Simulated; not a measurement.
TiPbO3 (cubic perovskite, Pm-3m) under volume change, r²SCAN in a plane-wave PAW code, scaled uniformly.

```tsv
V (Å³/atom)	E − E(relaxed) (meV/atom)	P (GPa)
11.090	70.4	22.37
11.455	(withheld)	(withheld)
11.821	7.0	6.28
12.187	0.0	0.00
12.552	6.3	-5.34
12.918	23.7	-9.87
13.283	(withheld)	(withheld)
```

Question: Complete the blanks.

Answer: 
- 13.283, E − E(relaxed) (meV/atom): 50.8
- 13.283, P (GPa): -13.72
- 11.455, E − E(relaxed) (meV/atom): 29.5
- 11.455, P (GPa): 13.67

Question: What does a third-order Birch–Murnaghan fit give for V₀, B₀ and B′?

Answer: V₀ = 12.19 Å³/atom, B₀ = 193 GPa, B′ = 4.4.

This is a known high-temperature phase of the composition, computed here at zero pressure and temperature. The cell was relaxed with r²SCAN under the symmetry of its start. At this level the phase is dynamically unstable (imaginary phonons). No spin polarisation was allowed. Spin–orbit coupling is left out wherever it is not named.

Potentials: the later of the program's two PAW sets.
